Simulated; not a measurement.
**Question.** YOF in space group R-3m (No. 166; Y on 6c, O on 6c, F on 6c) is relaxed with plane-wave PAW PBE. What lattice parameters of the conventional cell result?

**Answer.** a = 3.820 Å, c = 19.108 Å.

**Question.** Give the free coordinates with the occupied sites.

**Answer.** In one choice of origin and axes:

```
atom  site  symmetry       x       y       z
----  ----  --------  ------  ------  ------
Y       6c        3m  0.0000  0.0000  0.2592
O       6c        3m  0.0000  0.0000  0.3782
F       6c        3m  0.0000  0.0000  0.1299
```

**Question.** Is it a metal or does it have a gap at this level?

**Answer.** A gap of 4.98 eV.

The first step of the workflow began from a Materials Project structure, measured or hypothetical; the Crystallography Open Database files this formula in space group No. 166, but the cells were not matched. Its standing as an ambient phase is unchecked. Symmetry was held in the PBE relaxation; its stability against distortions is not shown here. The run is not spin-polarised. Spin–orbit coupling is left out wherever it is not named.

Potentials: the later of the program's two PAW sets.
